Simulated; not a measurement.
Relaxed-ion elastic tensor of MoSe₂ in space group R3m (No. 160; Mo on 3a, Se on 3a, Se on 3a) in GPa (Voigt order), DFT-PBE+D3(BJ) with PAW potentials; density 7.14 g/cm³, 19.69 Å³ per atom.

```csv
,1,2,3,4,5,6
1,186,42.8,17.9,5.9,0.0,0.0
2,42.8,186,17.9,-5.9,0.0,0.0
3,17.9,17.9,57.8,0.0,0.0,0.0
4,5.9,-5.9,0.0,23.0,0.0,0.0
5,0.0,0.0,0.0,0.0,23.0,5.9
6,0.0,0.0,0.0,0.0,5.9,71.8
```

### Question
Is the crystal mechanically stable?

### Answer
Yes: the smallest eigenvalue of C is 22.3 GPa.

### Question
Work out the Voigt, Reuss and Hill averages.

### Answer
K_V = 65.3, K_R = 46.1, K_H = 55.7; G_V = 47.0, G_R = 33.7, G_H = 40.4 GPa.

### Question
Give Young's modulus, Poisson's ratio, Pugh's ratio and the universal anisotropy index.

### Answer
E = 9KG/(3K + G) = 97.5 GPa; ν = 0.21; K/G = 1.38 (brittle by the Pugh limit of 1.75); A_U = 5G_V/G_R + K_V/K_R − 6 = 2.40.

### Question
Estimate the sound speeds and the Debye temperature.

### Answer
v_l = √((K + 4G/3)/ρ) = 3920 m/s, v_t = √(G/ρ) = 2380 m/s, mean 2630 m/s; Θ = (h/k)(3n/4πV)^(1/3) v_m = 290 K.

### Question
How much does each axis shrink under pressure?

### Answer
Linear compressibilities β_i = Σ_j S_ij (j = 1 to 3): x 3.2, y 3.2, z 15 per TPa.

The workflow started from a Materials Project entry (that database holds measured and hypothetical structures alike); the Crystallography Open Database copy checked does not list it. It is not the phase usual at ambient conditions (space group No. 194). Symmetry was held in the PBE+D3(BJ) relaxation; of distortions, only those at the zone centre were tested. The run is not spin-polarised.

Potentials: the later of the program's two PAW sets.
